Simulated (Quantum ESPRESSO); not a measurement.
pw.x input (Quantum ESPRESSO 7.5; PBE, PseudoDojo standard norm-conserving files, scalar-relativistic):

```
&CONTROL
  calculation = 'scf'
  pseudo_dir = './pseudo'
  outdir = './out'
  tprnfor = .true.
  tstress = .true.
/
&SYSTEM
  ibrav = 0
  nat = 6
  ntyp = 2
  ecutwfc = 86.0
  ecutrho = 344.0
  occupations = 'smearing'
  smearing = 'fd'
  degauss = 0.002
  nbnd = 64
/
&ELECTRONS
  conv_thr = 6e-10
/
ATOMIC_SPECIES
Se 78.9710 Se.upf
Hg 200.5920 Hg.upf
CELL_PARAMETERS angstrom
  4.275248069207   0.000000000000   0.000000000000
 -2.137624034603   3.702473435413   0.000000000000
  0.000000000000   0.000000000000   9.782064579000
ATOMIC_POSITIONS crystal
Se  -0.000000000000   0.526574494800   0.833333333000
Se   0.473425505200   0.473425505200   0.499999999667
Se   0.526574494800   0.000000000000   0.166666666333
Hg   0.000000000000   0.679419940800   0.333333333000
Hg   0.320580059200   0.320580059200   0.000000000000
Hg   0.679419940800   0.000000000000   0.666666666333
K_POINTS automatic
9 9 4 0 0 0
```

End of the output:

```

[...]
     the Fermi energy is    10.5426 ev
!    total energy              =   -1727.21031866 Ry
     estimated scf accuracy    <          2.3E-12 Ry
     smearing contrib. (-TS)   =      -0.00000001 Ry
     internal energy E=F+TS    =   -1727.21031866 Ry
     The total energy is F=E-TS. E is the sum of the following terms:
     one-electron contribution =    -917.15136856 Ry
     hartree contribution      =     480.24105864 Ry
     xc contribution           =    -310.84833517 Ry
     ewald contribution        =    -979.45167357 Ry
     convergence has been achieved in  10 iterations
     Forces acting on atoms (cartesian axes, Ry/au):
     atom    1 type  1   force =    -0.00006290    0.00010894    0.00000000
     atom    2 type  1   force =    -0.00006290   -0.00010894    0.00000000
     atom    3 type  1   force =     0.00012579   -0.00000000    0.00000000
     atom    4 type  2   force =     0.00012791   -0.00022154    0.00000000
     atom    5 type  2   force =     0.00012791    0.00022154    0.00000000
     atom    6 type  2   force =    -0.00025582    0.00000000   -0.00000000
     Total force =     0.000494     Total SCF correction =     0.000004
     Computing stress (Cartesian axis) and pressure
          total   stress  (Ry/bohr**3)                   (kbar)     P=       23.91
   0.00016435  -0.00000000   0.00000000           24.18       -0.00        0.00
  -0.00000000   0.00016435   0.00000000           -0.00       24.18        0.00
   0.00000000   0.00000000   0.00015883            0.00        0.00       23.36
```
In a gapped system the printed Fermi energy is only some level inside the gap.

Spin-orbit coupling is not included.

Geometry relaxed with PBE+D3(BJ).
